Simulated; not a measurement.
Crystals of one structure type (rock salt) and one family of elements, relaxed and computed with plane-wave PAW PBEsol.

| crystal | V (Å³/atom) | highest Γ mode, no LO–TO term (cm⁻¹) |
|---|---|---|
| ScBi | 26.20 | 196 |
| LaP | 26.71 | 173 |
| LuSb | 26.96 | 147 |
| LaAs | 28.52 | 131 |
| LuBi | 28.84 | ? |
| LaSb | 33.58 | 127 |
| LaBi | 35.24 | 110 |

Q: Fit a straight line to ln ω against ln V and predict the withheld value.

A: Least squares on the 6 shown rows: ln ω = -1.44 × ln V + (9.839), with a scatter of 10 %. For LuBi this gives 148. The run itself gave 120, outside the scatter: the line misses something about this case.

Standing as an ambient phase not checked: ScBi, rock salt; LaP, rock salt; LuSb, rock salt; LaAs, rock salt; LuBi, rock salt; LaSb, rock salt; LaBi, rock salt. All cells were relaxed under the symmetry of their starts (and spin orders); stability against distortions was not tested throughout. Rows with no word on spin ran without spin polarisation. Scalar-relativistic: spin–orbit coupling is off unless named, which matters more the heavier the elements.

Potentials: the later of the program's two PAW sets.
